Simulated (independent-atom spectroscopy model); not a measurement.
X-ray fluorescence of LiV₂Si₂O₈

Material: LiV₂Si₂O₈, density 3.505 g/cm³ (from a DFT-relaxed cell). Calculated with the Sherman equation for a thick sample under monochromatic light: primary fluorescence only, ideal detector. Only a fixed set of main lines is modelled (Kα, Kβ; from Sc Lℓ, Lη, Lα, Lβ1-4,6,15, Lγ1-3; from Gd Mα and Mβ, which are rough), and Siegbahn partners within 80 eV are merged at their weighted mean. Lines under 1 keV or 0.3 % are left out.

Input settings:

```yaml
task: "xrf"
elements: ["Li", "V", "Si", "O"]
counts: [1, 2, 2, 8]
density: 3.505   # g/cm^3
photon_energy: 59.54   # keV
incidence_angle: 45   # deg
take_off_angle: 45   # deg
```

Conditions: 59.54 keV photons, incidence 45°, take-off 45° from the surface.

```
energy (keV)  assignment  relative intensity  depth (μm)
       4.950     V Kα1,2               100.0          19
       5.427     V Kβ1,3                17.1          25
```

The depth is the 1/e sampling depth of each line in this geometry.

No peak is listed for Li, Si, O: its lines are not excited, lie outside the range or fall under the cut.
